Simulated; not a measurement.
Each is relaxed and computed with plane-wave PAW r²SCAN. Which is the only one with a gap?
A. VSi2, P6_222 (V on 3d, Si on 6j)
B. ZrVGe, I4/mmm (Zr on 4e, V on 4c, Ge on 4e)
C. AlV2C, P6_3/mmc (Al on 2d, V on 4f, C on 2a)
D. VBr2, nearly CdI2 type

D, VBr2, nearly CdI2 type. VBr2: gap 2.20 eV; VSi2: metal; ZrVGe: metal; AlV2C: metal. Spin orders computed, not proven ground states: VBr2, nearly CdI2 type antiferromagnetic. Standing as an ambient phase not checked: VBr2, nearly CdI2 type; ZrVGe, I4/mmm (Zr on 4e, V on 4c, Ge on 4e). Began spin-polarised and lost the moments: AlV2C, P6_3/mmc (Al on 2d, V on 4f, C on 2a). Weakly bound layers, chains or molecules computed without a dispersion correction, so cells and soft constants are ill determined: VBr2, nearly CdI2 type. All cells were relaxed under the symmetry of their starts (and spin orders); stability against distortions was not tested throughout. Rows with no word on spin ran without spin polarisation. Spin–orbit coupling is left out wherever it is not named.

Potentials: the later of the program's two PAW sets.
